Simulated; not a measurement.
Input file for the program:

Input:
```yaml
crystal:
  lattice:
    - [4.316030547, 0.0, 0.0]
    - [-2.1580152735, 3.7377920972, 0.0]
    - [0.0, 0.0, 17.80693]
  atoms:
    - { symbol: Te, position: [0.0, 0.0, 0.987059] }
    - { symbol: Sb, position: [0.3333333333, 0.6666666667, 0.090882] }
    - { symbol: Te, position: [0.6666666667, 0.3333333333, 0.196827] }
    - { symbol: Sb, position: [0.0, 0.0, 0.318591] }
    - { symbol: Te, position: [0.3333333333, 0.6666666667, 0.41239] }
    - { symbol: Te, position: [0.6666666667, 0.3333333333, 0.596235] }
    - { symbol: Ge, position: [0.0, 0.0, 0.667592] }
    - { symbol: Te, position: [0.3333333333, 0.6666666667, 0.796378] }
    - { symbol: Ge, position: [0.6666666667, 0.3333333333, 0.875222] }
kpoints:
  mp_grid: { grid: [7, 7, 2] }
basis: { xc_grid: 2 }
hamiltonian:
  xc: pbe
  dispersion: d3bj
  pseudopotentials: { paw: { folder: ./paw }, kind: paw }
scf:
  occupations: { method: gaussian, width: 0.05 }
relax:
  f_tol: 0.02
  max_steps: 150
  cell: {}
output: { eigenvalues: true }
```

Output (shortened):

```
Pseudopotential: Te, paw, valence charge 16
Pseudopotential: Sb, paw, valence charge 15
Pseudopotential: Ge, paw, valence charge 14
Functional definition: PBE
Crystal: 9 atoms, lattice volume = 287.269 Å³
Basis set: ecut = 420 eV, 5585 PW (Γ), exchange–correlation on 60×60×240 points (8 copies of the dense FFT grid, shifted against one another)
Bands: 83, of which v1, the nominal top of the filled ones, is band 69 counted from 1 (68 counted from 0)
Symmetry: 6 space group operations
Space group: P3m1 (ITA 156), of the structure as read, at distance tolerance 6.6e-5 Å
k-points: 16 of 98 (time reversal used)
WARN: dispersion: an atom stands within reach of a switch of its C6 between two reference coordination numbers of its element …
SCF 1 converged in 11 iterations: F = -56463.816561 eV  dr2 = 1.29e-8
relax step   1: F+E_penalty+E_count = -56463.81656143 eV  Δ(F+E_penalty+E_count) = +0.000e0 eV  max|allowed force component| = 7.343e-1 eV/Å  Δτ_max = 0.0000 Å  P = -1.764 GPa  Ω = 287.269 Å³  (11 SCF iters, dr2 threshold 1.00e-7 eV, accepted)
Crystal: 9 atoms, lattice volume = 271.643 Å³
Basis set: ecut = 420 eV, 5261 PW (Γ), exchange–correlation on 60×60×240 points (8 copies of the dense FFT grid, shifted against one another)
WARN: dispersion: an atom stands within reach of a switch of its C6 between two reference coordination numbers of its element …
SCF 2 converged in 8 iterations: F = -56464.010563 eV  dr2 = 8.37e-7
relax step   2: F+E_penalty+E_count = -56464.01056326 eV  Δ(F+E_penalty+E_count) = -1.940e-1 eV  max|allowed force component| = 5.769e-1 eV/Å  Δτ_max = 0.1945 Å  P = +0.266 GPa  Ω = 271.643 Å³  energy of the carried Pulay correction = +2.132e-3 eV  (8 SCF …
Crystal: 9 atoms, lattice volume = 269.966 Å³
WARN: dispersion: an atom stands within reach of a switch of its C6 between two reference coordination numbers of its element …
SCF 3 converged in 7 iterations: F = -56464.102638 eV  dr2 = 2.28e-7
relax step   3: F+E_penalty+E_count = -56464.10263806 eV  Δ(F+E_penalty+E_count) = -9.207e-2 eV  max|allowed force component| = 1.689e-1 eV/Å  Δτ_max = 0.1912 Å  P = +0.012 GPa  Ω = 269.966 Å³  energy of the carried Pulay correction = +2.368e-3 eV  (7 SCF …
Crystal: 9 atoms, lattice volume = 269.227 Å³
Basis set: ecut = 420 eV, 5259 PW (Γ), exchange–correlation on 60×60×240 points (8 copies of the dense FFT grid, shifted against one another)
WARN: dispersion: an atom stands within reach of a switch of its C6 between two reference coordination numbers of its element …
SCF 4 converged in 6 iterations: F = -56464.116292 eV  dr2 = 6.12e-7
relax step   4: F+E_penalty+E_count = -56464.11629221 eV  Δ(F+E_penalty+E_count) = -1.365e-2 eV  max|allowed force component| = 1.269e-1 eV/Å  Δτ_max = 0.0643 Å  P = +0.248 GPa  Ω = 269.227 Å³  energy of the carried Pulay correction = +2.472e-3 eV  (6 SCF …
Crystal: 9 atoms, lattice volume = 272.090 Å³
Basis set: ecut = 420 eV, 5309 PW (Γ), exchange–correlation on 60×60×240 points (8 copies of the dense FFT grid, shifted against one another)
WARN: dispersion: an atom stands within reach of a switch of its C6 between two reference coordination numbers of its element …
SCF 5 converged in 8 iterations: F = -56464.108666 eV  dr2 = 1.64e-7
relax step   5: F+E_penalty+E_count = -56464.10866637 eV  Δ(F+E_penalty+E_count) = +7.626e-3 eV  max|allowed force component| = 1.850e-1 eV/Å  Δτ_max = 0.0602 Å  P = -0.475 GPa  Ω = 272.090 Å³  energy of the carried Pulay correction = +2.069e-3 eV  (8 SCF …
Crystal: 9 atoms, lattice volume = 270.611 Å³
Basis set: ecut = 420 eV, 5283 PW (Γ), exchange–correlation on 60×60×240 points (8 copies of the dense FFT grid, shifted against one another)
WARN: dispersion: an atom stands within reach of a switch of its C6 between two reference coordination numbers of its element …
SCF 6 converged in 10 iterations: F = -56464.119619 eV  dr2 = 2.09e-11
relax step   6: F+E_penalty+E_count = -56464.11961865 eV  Δ(F+E_penalty+E_count) = -3.326e-3 eV  max|allowed force component| = 2.003e-2 eV/Å  Δτ_max = 0.0193 Å  P = +0.021 GPa  Ω = 270.611 Å³  energy of the carried Pulay correction = +2.277e-3 eV  (10 SCF iters, accepted)
Crystal: 9 atoms, lattice volume = 270.543 Å³
WARN: dispersion: an atom stands within reach of a switch of its C6 between two reference coordination numbers of its element …
SCF 7 converged in 7 iterations: F = -56464.119741 eV  dr2 = 7.22e-9
relax step   7: F+E_penalty+E_count = -56464.11974143 eV  Δ(F+E_penalty+E_count) = -1.228e-4 eV  max|allowed force component| = 9.686e-3 eV/Å  Δτ_max = 0.0085 Å  P = -0.010 GPa  Ω = 270.543 Å³  energy of the carried Pulay correction = +2.286e-3 eV  (7 SCF …
Crystal: 9 atoms, lattice volume = 270.543 Å³
WARN: dispersion: an atom stands within reach of a switch of its C6 between two reference coordination numbers of its element …
SCF 8 converged in 6 iterations: F = -56464.117540 eV  dr2 = 3.74e-11
relax step   8: F+E_penalty+E_count = -56464.11754037 eV  Δ(F+E_penalty+E_count) = +2.201e-3 eV  max|allowed force component| = 9.392e-3 eV/Å  Δτ_max = 0.0000 Å  P = -0.011 GPa  Ω = 270.543 Å³  stress off target by 1.88e-2 GPa  SCF on the basis re-selected at …
dispersion: the relaxed geometry stands within reach of a switch of an atom's C6, across which e_disp changes (each atom's share, over what another start of …
SCF converged after 6 iterations
Free energy (F): -56464.117540 eV
Harris-Foulkes:  -56464.117540 eV  (|F-HF|=7.28e-12)
Internal energy: -56464.117539 eV  (E = F + TS)
E sigma→0 (E₀):  -56464.117540 eV
Entropy (-TS):   -0.000001 eV ( 0.000 meV/atom)
Fermi energy:    9.528028 eV
--- Per-component energies (eV) ---
  E_band       = -1915.263991
  E_kinetic    = 1364.999156
  E_local      = -15516.444619  (includes V_loc(G=0)·N_el)
  E_nonlocal   = 1529.252704
  E_hartree    = 7384.810133
  E_xc         = -954.734516
  E_vxc        = -822.012555  (∫ρ·V_xc dr)
  E_paw        = -36449.472898  (= ΣΔE_a)
  E_vpaw       = -3240.679392  (= ΣTr[D̂ρ^β])
  E_aug_tail   = 0.000750  (compensation charges beyond the density's cutoff)
  E_ewald      = -13818.654241
  E_disp       = -3.874009  (pairwise vdW)
  E_smearing   = -0.000001  (= −TS)
  E_closure    = 0.000000  (closes the sum)
  Σ components = -56464.117540   (vs F -56464.117540, Δ=0.00e0)
--- Forces (eV/Å), atoms counted from 1 ---
  atom   1  Te     0.00000000     0.00000000    -0.00779530
  atom   2  Sb     0.00000000     0.00000000    -0.00162950
  atom   3  Te     0.00000000     0.00000000     0.00436032
  atom   4  Sb     0.00000000     0.00000000    -0.00112110
  atom   5  Te     0.00000000     0.00000000    -0.00429164
  atom   6  Te     0.00000000     0.00000000     0.00939183
  atom   7  Ge     0.00000000     0.00000000    -0.00445684
  atom   8  Te     0.00000000     0.00000000     0.00507033
  atom   9  Ge     0.00000000     0.00000000     0.00047167
  max |Σ_I F_I| component: 2.43e-7 eV/Å
--- Stress (GPa, compression-positive) ---
       -0.007557       0.000000       0.000000
        0.000000      -0.007557       0.000000
        0.000000       0.000000      -0.018806
  P = ⅓ Tr σ = -0.0113 GPa (-0.113 kbar)
--- Band table (eV; the first three rows and the last of 16) ---
  k-point 0: bands = ["-27.8880", "-27.8876", "-27.8876", "-27.8844", "-27.8844", "-27.7704", "-27.7704", "-27.7695", "-27.7667", "-27.7667", "-27.6550", "-27.6456", "-27.6456", "-27.6128", "-27.6128", "-27.6017", "-27.6017", "-27.5805", "-27.5805", …
  k-point 1: bands = ["-27.8880", "-27.8876", "-27.8876", "-27.8844", "-27.8844", "-27.7704", "-27.7704", "-27.7695", "-27.7667", "-27.7667", "-27.6550", "-27.6456", "-27.6456", "-27.6128", "-27.6128", "-27.6017", "-27.6017", "-27.5805", "-27.5805", …
  k-point 2: bands = ["-27.8879", "-27.8877", "-27.8876", "-27.8844", "-27.8841", "-27.7704", "-27.7703", "-27.7693", "-27.7667", "-27.7664", "-27.6548", "-27.6457", "-27.6457", "-27.6128", "-27.6124", "-27.6016", "-27.6013", "-27.5807", "-27.5806", …
  k-point 15: bands = ["-27.8879", "-27.8878", "-27.8870", "-27.8837", "-27.8831", "-27.7706", "-27.7705", "-27.7685", "-27.7660", "-27.7655", "-27.6540", "-27.6461", "-27.6460", "-27.6120", "-27.6114", "-27.6009", "-27.6003", "-27.5810", "-27.5809", …
--- Relaxed structure (7 steps of the walk, 6 accepted, 1 SCFs on fresh bases) ---
  F+E_penalty+E_count = -56464.11754037 eV   max|allowed force component| = 9.392e-3 eV/Å   (the final SCF, on the basis selected at the relaxed cell)
  cell:  # Å, volume = 270.5434 Å³
    - [4.244759022042205, -2.6375762666941755e-18, -2.0530099104528273e-17]
    - [-2.1223795110211023, 3.6760691460317396, 1.0265049552264154e-17]
    - [-8.470237494080629e-17, 0.0, 17.338048431527294]
  atoms:
    - { symbol: Te, position: [4.530001313201585e-18, 0.0, 0.9969487099911881] }
    - { symbol: Sb, position: [0.3333333333333333, 0.6666666666666666, 0.0975210621145593] }
    - { symbol: Te, position: [0.6666666666666666, 0.3333333333333333, 0.20861780558351947] }
    - { symbol: Sb, position: [3.3791319502040857e-18, 0.0, 0.3259681799827266] }
    - { symbol: Te, position: [0.3333333333333333, 0.6666666666666666, 0.4243503132986106] }
    - { symbol: Te, position: [0.6666666666666666, 0.3333333333333333, 0.5747036667365889] }
    - { symbol: Ge, position: [-4.6881432722272004e-18, 0.0, 0.6573570410775051] }
    - { symbol: Te, position: [0.3333333333333333, 0.6666666666666666, 0.7860489165026113] }
    - { symbol: Ge, position: [0.6666666666666666, 0.3333333333333333, 0.8696603047126906] }
```

Cost: very roughly 8 core-minutes on shared cores.

The start of the workflow was typed in or built on a structure type; neither database checked (COD, Materials Project) lists it. It is not the phase usual at ambient conditions (space group No. 164). The cell was relaxed with PBE+D3(BJ) under the symmetry of its start; its stability against distortions is not shown here. Spin–orbit coupling is left out wherever it is not named.

Potentials: the earlier of the program's two PAW sets.

The program is a plane-wave DFT code.
